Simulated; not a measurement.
Input file for the program:

Input:
```yaml
crystal:
  lattice:
    - [0.0, 2.872533264, 2.872533264]
    - [2.872533264, 0.0, 2.872533264]
    - [2.872533264, 2.872533264, 0.0]
  atoms:
    - { symbol: Ga, position: [0.0, 0.0, 0.0] }
    - { symbol: As, position: [0.75, 0.75, 0.75] }
kpoints:
  mp_grid: { grid: [8, 8, 8] }
  band_path:
    path:
      - [[0.0, 0.0, 0.0], [0.5, 0.0, 0.5], [0.625, 0.25, 0.625]]  # Γ-X-U
      - [[0.375, 0.375, 0.75], [0.0, 0.0, 0.0], [0.5, 0.5, 0.5], [0.5, 0.25, 0.75], [0.5, 0.0, 0.5]]  # K-Γ-L-W-X
      - [VBM, CBM]
    npoints: 18
basis: { xc_grid: 2 }
hamiltonian:
  xc: pbe
  pseudopotentials: { paw: { folder: ./paw }, kind: paw }
scf:
  n_extra_bands: 8
  convergence: { dr2_threshold: 0.0000000001 }
  occupations: { method: fixed }
checkpoint: { write: static.run }
output:
  forces: true
  stress: true
  eigenvalues: true
  cutoff_correction: 700 eV
  dos:
    e_range: [-15.0, 12.0]
    de: 0.05
    nscf_kmesh: { grid: [13, 13, 13] }
    projected: { site_lists: { cell: [As, Ga] } }
```

Output (shortened):

```
Pseudopotential: Ga, paw, valence charge 13
Pseudopotential: As, paw, valence charge 15
Functional definition: PBE
Crystal: 2 atoms, lattice volume = 47.405 Å³
Basis set: ecut = 420 eV, 941 PW (Γ), exchange–correlation on 60×60×60 points (8 copies of the dense FFT grid, shifted against one another)
Bands: 22, of which v1, the nominal top of the filled ones, is band 14 counted from 1 (13 counted from 0)
Symmetry: 24 space group operations
Space group: F-43m (ITA 216), of the structure as read, at distance tolerance 3.6e-5 Å
k-points: 29 of 512 (time reversal used)
SCF iter   1: F=—  HF=-8639.950130 eV  |F-HF|=—  |Δ(HF+E_count)|=         —  Δρ=4.23e-2  dr2=4.67e-1  ethr=3.10e-3  ⟨swp⟩=4.3  Hψ=2541  notcnv=0  defer=151
preconditioner: auto → none
SCF iter   2: F=—  HF=-8639.881596 eV  |F-HF|=—  |Δ(HF+E_count)|=   6.85e-2  Δρ=1.80e-2  dr2=8.56e-2  ethr=1.67e-3  ⟨swp⟩=2.0  Hψ=940  notcnv=0  defer=162
SCF iter   3: F=—  HF=-8639.876773 eV  |F-HF|=—  |Δ(HF+E_count)|=   4.82e-3  Δρ=6.07e-3  dr2=1.11e-2  ethr=3.06e-4  ⟨swp⟩=2.0  Hψ=870  notcnv=0  defer=163
SCF iter   4: F=—  HF=-8639.868005 eV  |F-HF|=—  |Δ(HF+E_count)|=   8.77e-3  Δρ=8.79e-4  dr2=1.22e-4  ethr=3.98e-5  ⟨swp⟩=2.5  Hψ=887  notcnv=0  defer=167
SCF iter   5: F=—  HF=-8639.868101 eV  |F-HF|=—  |Δ(HF+E_count)|=   9.58e-5  Δρ=2.34e-4  dr2=1.95e-5  ethr=4.35e-7  ⟨swp⟩=2.0  Hψ=1000  notcnv=0  defer=167
SCF iter   6: F=—  HF=-8639.868103 eV  |F-HF|=—  |Δ(HF+E_count)|=   2.19e-6  Δρ=6.95e-5  dr2=1.27e-6  ethr=6.95e-8  ⟨swp⟩=2.0  Hψ=946  notcnv=0  defer=143
SCF iter   7: F=—  HF=-8639.868103 eV  |F-HF|=—  |Δ(HF+E_count)|=   6.03e-7  Δρ=8.98e-6  dr2=3.33e-8  ethr=4.52e-9  ⟨swp⟩=2.0  Hψ=950  notcnv=0  defer=98
SCF iter   8: F=—  HF=-8639.868103 eV  |F-HF|=—  |Δ(HF+E_count)|=   5.70e-8  Δρ=2.33e-6  dr2=1.90e-9  ethr=1.19e-10  ⟨swp⟩=2.0  Hψ=946  notcnv=0  defer=98
SCF iter   9: F=-8639.868103 eV  HF=-8639.868103 eV  |F-HF|=2.69e-10  |Δ(HF+E_count)|=   1.73e-9  Δρ=4.90e-7  dr2=9.64e-11  ethr=1.00e-12  ⟨swp⟩=8.4  Hψ=4185  notcnv=0
SCF 1 converged in 9 iterations: F = -8639.868103 eV  dr2 = 9.64e-11
NSCF: frozen V_eff on 16 k-points
NSCF: frozen V_eff on 16 k-points
NSCF: frozen V_eff on 16 k-points
NSCF: frozen V_eff on 1 k-points
NSCF: frozen V_eff on 3 k-points
NSCF: frozen V_eff on 2 k-points
NSCF: frozen V_eff on 2 k-points
NSCF: frozen V_eff on 2 k-points
NSCF: frozen V_eff on 2 k-points
NSCF: frozen V_eff on 2 k-points
NSCF: frozen V_eff on 2 k-points
NSCF: frozen V_eff on 129 k-points
NSCF: frozen V_eff on 84 k-points
SCF converged after 9 iterations
Free energy (F): -8639.868103 eV
Harris-Foulkes:  -8639.868103 eV  (|F-HF|=2.69e-10)
Internal energy: -8639.868103 eV  (E = F + TS)
E sigma→0 (E₀):  -8639.868103 eV
Estimated correction to a cutoff of 700 eV: -0.002142 eV
Fermi energy:    7.300736 eV
--- Per-component energies (eV) ---
  E_band       = -334.270807
  E_kinetic    = 208.642880
  E_local      = -3728.014628  (includes V_loc(G=0)·N_el)
  E_nonlocal   = -486.435805
  E_hartree    = 2159.839613
  E_xc         = -133.345271
  E_vxc        = -129.207236  (∫ρ·V_xc dr)
  E_paw        = -4004.746027  (= ΣΔE_a)
  E_vpaw       = -518.935024  (= ΣTr[D̂ρ^β])
  E_aug_tail   = -0.000231  (compensation charges beyond the density's cutoff)
  E_ewald      = -2655.808634
  E_smearing   =  0.000000  (= −TS)
  E_closure    = 0.000000  (closes the sum)
  Σ components = -8639.868103   (vs F -8639.868103, Δ=0.00e0)
  [band-id]    e_kinetic+e_local+e_nonlocal+2·e_hartree+e_vxc+e_vpaw+e_augmentation_tail = -334.270819   (vs E_band -334.270807, Δ=-1.13e-5)
--- Forces (eV/Å), atoms counted from 1 ---
  atom   1  Ga     0.00000000     0.00000000     0.00000000
  atom   2  As     0.00000000     0.00000000     0.00000000
  max |Σ_I F_I| component: 1.62e-17 eV/Å
--- Stress (GPa, compression-positive) ---
       -0.003198       0.000000       0.000000
        0.000000      -0.003198       0.000000
        0.000000       0.000000      -0.003198
  P = ⅓ Tr σ = -0.0032 GPa (-0.032 kbar)
--- Band table (eV; the first three rows and the last of 29) ---
  k-point 0: bands = ["-27.7912", "-27.7912", "-27.7912", "-27.7835", "-27.7835", "-7.4051", "-7.4051", "-7.4051", "-7.3376", "-7.3376", "-5.0912", "7.3007", "7.3007", "7.3007", "7.4643", "11.0255", "11.0255", "11.0255", "14.7476", "17.3408", "17.3408", "18.7448"]
  k-point 1: bands = ["-27.7912", "-27.7911", "-27.7911", "-27.7835", "-27.7835", "-7.4159", "-7.4020", "-7.4020", "-7.3378", "-7.3378", "-4.9214", "5.3087", "7.0825", "7.0825", "8.6674", "11.3521", "11.3521", "11.4096", "15.6561", "16.5214", "16.5214", "18.0951"]
  k-point 2: bands = ["-27.7912", "-27.7909", "-27.7909", "-27.7834", "-27.7834", "-7.4402", "-7.3955", "-7.3955", "-7.3373", "-7.3373", "-4.4482", "3.2549", "6.6689", "6.6689", "8.5990", "11.8537", "11.8537", "13.0288", "16.1757", "16.2778", "16.2778", "18.9733"]
  k-point 28: bands = ["-27.7911", "-27.7907", "-27.7898", "-27.7836", "-27.7830", "-7.4887", "-7.3784", "-7.3672", "-7.3465", "-7.3343", "-2.7504", "0.8773", "3.9909", "4.1822", "11.6985", "11.9982", "12.5616", "13.3291", "17.9874", "19.2470", "20.2972", "20.7189"]
```

Cost: about 9 core-seconds (a rough figure) on shared cores.

The PBE relaxation kept the symmetry of its start. Spin–orbit coupling is left out wherever it is not named.

Potentials: the earlier of the program's two PAW sets.

The program is a plane-wave DFT code.
